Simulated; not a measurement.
BaCuSF:
Space group P4/nmm, origin choice 1 (No. 129); a = b = 4.093 Å, c = 9.069 Å, α = β = γ = 90.00°

```csv
atom,site,symmetry,x,y,z
Ba,2c,4mm,0.5000,0.0000,0.1791
Cu,2b,-4m2,0.5000,0.5000,0.5000
S,2c,4mm,0.0000,0.5000,0.3568
F,2a,-4m2,0.0000,0.0000,0.0000
```

Relaxed at zero pressure with plane-wave PAW r²SCAN.

### Question
The volume is lowered by 6 % and shape and atoms relax at that volume. What pressure results, and how do the axes share the change?

### Answer
4.8 GPa; a -2.0 %, b -2.0 %, c -2.1 %; the energy rises by 16 meV/atom.

### Question
The gap sampled on the k-mesh is 1.85 eV before. And after?

### Answer
1.84 eV.

### Question
Give the new structure.

### Answer

Space group P4/nmm, origin choice 1 (No. 129); a = b = 4.010 Å, c = 8.880 Å, α = β = γ = 90.00°

| atom | site | symmetry | x | y | z |
|---|---|---|---|---|---|
| Ba | 2c | 4mm | 0.5000 | 0.0000 | 0.1810 |
| Cu | 2b | -4m2 | 0.5000 | 0.5000 | 0.5000 |
| S | 2c | 4mm | 0.0000 | 0.5000 | 0.3539 |
| F | 2a | -4m2 | 0.0000 | 0.0000 | 0.0000 |

The phase is kept; no other phase was compared at this pressure.

The first step of the workflow began from a Materials Project structure, measured or hypothetical; the Crystallography Open Database copy checked does not list it. Whether it is the stable phase at ambient conditions was not checked. The cell was relaxed with r²SCAN under the symmetry of its start; phonons on a q-mesh show no instability. The run is not spin-polarised. No Hubbard U is applied. Scalar-relativistic: spin–orbit coupling is off unless named, which matters more the heavier the elements.

Potentials: the earlier of the program's two PAW sets. The files were generated under PBE; for other functionals the program regenerates the frozen cores, and for LDA and PBEsol the local potential too.
